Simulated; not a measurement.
MgSe:
```yaml
crystal:
  lattice:
    - [4.22972, 0.00000, 0.00000]
    - [-2.11486, 3.66305, 0.00000]
    - [0.00000, 0.00000, 6.81079]
  atoms:
    - { symbol: Mg, position: [0.66667, 0.33333, 0.00226] }
    - { symbol: Mg, position: [0.33333, 0.66667, 0.50226] }
    - { symbol: Se, position: [0.66667, 0.33333, 0.62294] }
    - { symbol: Se, position: [0.33333, 0.66667, 0.12294] }
```

Relaxed with plane-wave PAW HSE06. Indices refer to the conventional cell of P6_3mc, a = 4.230 Å, b = 4.230 Å, c = 6.811 Å, α = 90.00°, β = 90.00°, γ = 120.00°.

### Question
Simulate the powder diffraction pattern (Cu Kα, λ = 1.54184 Å; lines above 1 %) up to 2θ = 90°.

### Answer
Simulated powder pattern, Cu Kα, λ = 1.54184 Å (kinematic, ideal powder, no thermal factors, no anomalous dispersion; the 30 strongest lines at most, above 1 %, up to 2θ = 90°):

| 2θ (°) | d (Å) | I/Imax (%) | hkl |
|---|---|---|---|
| 24.30 | 3.663 | 64 | (1 0 -1 0) |
| 26.17 | 3.405 | 46 | (0002) |
| 27.65 | 3.226 | 100 | (1 0 -1 1) |
| 36.01 | 2.494 | 29 | (1 0 -1 2) |
| 42.76 | 2.115 | 55 | (1 1 -2 0) |
| 47.09 | 1.930 | 54 | (1 0 -1 3) |
| 49.79 | 1.832 | 8.8 | (2 0 -2 0) |
| 50.82 | 1.797 | 43 | (1 1 -2 2) |
| 51.68 | 1.769 | 17 | (2 0 -2 1) |
| 53.84 | 1.703 | 2.5 | (0004) |
| 57.10 | 1.613 | 7.6 | (2 0 -2 2) |
| 59.91 | 1.544 | 2.7 | (1 0 -1 4) |
| 65.48 | 1.425 | 20 | (2 0 -2 3) |
| 67.67 | 1.385 | 6.8 | (2 1 -3 0) |
| 69.25 | 1.357 | 14 | (2 1 -3 1) |
| 71.08 | 1.326 | 6.6 | (1 1 -2 4) |
| 73.89 | 1.283 | 7.0 | (2 1 -3 2) |
| 74.29 | 1.277 | 14 | (1 0 -1 5) |
| 76.37 | 1.247 | 1.4 | (2 0 -2 4) |
| 78.30 | 1.221 | 9.0 | (3 0 -3 0) |
| 81.41 | 1.182 | 21 | (2 1 -3 3) |
| 84.25 | 1.149 | 9.9 | (3 0 -3 2) |
| 85.55 | 1.135 | 1.4 | (0006) |
| 89.71 | 1.093 | 9.1 | (2 0 -2 5) |

A made-up cell: these elements were put on the sites of a structure type; the Crystallography Open Database copy checked does not list it. COD files the formula under space group No. 225, so this cell is another polymorph or a model. Whether it is the stable phase at ambient conditions was not checked. The cell was relaxed with HSE06 under the symmetry of its start; its stability against distortions is not shown here.

Potentials: the later of the program's two PAW sets.
